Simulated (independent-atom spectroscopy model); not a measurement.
# Angle-resolved photoemission from 6.5 nm HfO₂ on InP

Model calculation of the angle-resolved photoelectron peak ratio of a uniform film on a substrate, with effective attenuation lengths from TPP-2M inelastic mean free paths (nominal band gaps) corrected for elastic scattering by the single-scattering albedo, Dirac-Hartree-Slater cross sections, magic-angle geometry in the dipole approximation. Angles are from the surface normal. Film HfO₂ (8.7 g/cm³) on InP (4.81 g/cm³), photon energy 1486.7 eV, peaks Hf 4d5/2 (film) and In 3d5/2 (substrate).

Attenuation lengths: 1.75 nm for the film peak in the film, 1.49 nm for the substrate peak in the film and 1.98 nm in the substrate.

The ratio is R = R∞·[1 − exp(−d/(L_f cos θ))]/exp(−d/(L_s cos θ)), with L_f and L_s the first two lengths and R∞ = 0.7484 the ratio of the bulk signals, which holds the third.

```
emission angle (°)  film/substrate ratio
                 0                  57.6
                10                  61.6
                20                  76.6
                30                   114
                40                   222
```
